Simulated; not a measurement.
GaN (NiAs type)

```yaml
crystal:
  lattice:
    - [2.96874, 0.00000, 0.00000]
    - [-1.48437, 2.57101, 0.00000]
    - [0.00000, 0.00000, 5.04094]
  atoms:
    - { symbol: Ga, position: [0.00000, 0.00000, 0.00000] }
    - { symbol: Ga, position: [0.00000, 0.00000, 0.50000] }
    - { symbol: N, position: [0.33333, 0.66667, 0.25000] }
    - { symbol: N, position: [0.66667, 0.33333, 0.75000] }
```

The slice is a (1 -1 0 0) plane (indices of the conventional cell) through the point (0.333, 0.667, 0.250) (fractional), spanned by u = [110] and v = [001] in vectors of this cell: u (2.97 Å) and v (5.04 Å, at 90° to u). It covers one period; positions are fractions (u, v).

These are PBEsol (plane waves to 420 eV, PAW, scalar-relativistic) values and carry that method's errors. k mesh 13×13×7. Inside the PAW spheres the values are not all-electron values, and peaks at nuclei hang on which shells count as valence. GaN was placed on the given prototype; in this space group it isn't among the measured cells at hand, so whether it has been observed is unchecked; the measured ambient cells at hand have space group No. 186 or 216. GaN was relaxed with its symmetry unable to fall.

Task: Sketch the electron localisation function (ELF) on this plane as a map.

Result: 
```
|xxxx88999977442211224477999988xx|
|xx779999996633111111336699999977|
|99999999885522111111225588999999|
|99999988553322111111223355889999|
|88777755332211111111112233557777|
|55554433221111112211111122334455|
|22222211111111222222111111112222|
|11111111111111222222111111111111|
|00000011111122222222221111110000|
|00000011112233333333332211110000|
|00000011223344555555443322110000|
|00000011335566777777665533110000|
|00000011335577888888775533110000|
|00000011336677889988776633110000|
|00000011335577888888775533110000|
|00000011335566777777665533110000|
|00000011223344555555443322110000|
|00000011112233333333332211110000|
|00000011111122222222221111110000|
|11111111111111222222111111111111|
|22222211111111222222111111112222|
|55554433221111112211111122334455|
|88777755332211111111112233557777|
|99999988553322111111223355889999|
|99999999885522111111225588999999|
|xx779999996633111111336699999977|
|xxxx88999977442211224477999988xx|
|xxxxxx9999774422112244779999xxxx|
```
Scale: ten equal steps from 0.03 (start of '0') to 0.82 (end of '9'), in the order '0123456789'. Values: electron localisation function (ELF). The map has 16 points along u (two characters each, u = 0 at the left) and 28 along v (v = 0 in the bottom row). Points within 0.4 Å of a nucleus are blanked (x), as the pseudised field means little there.
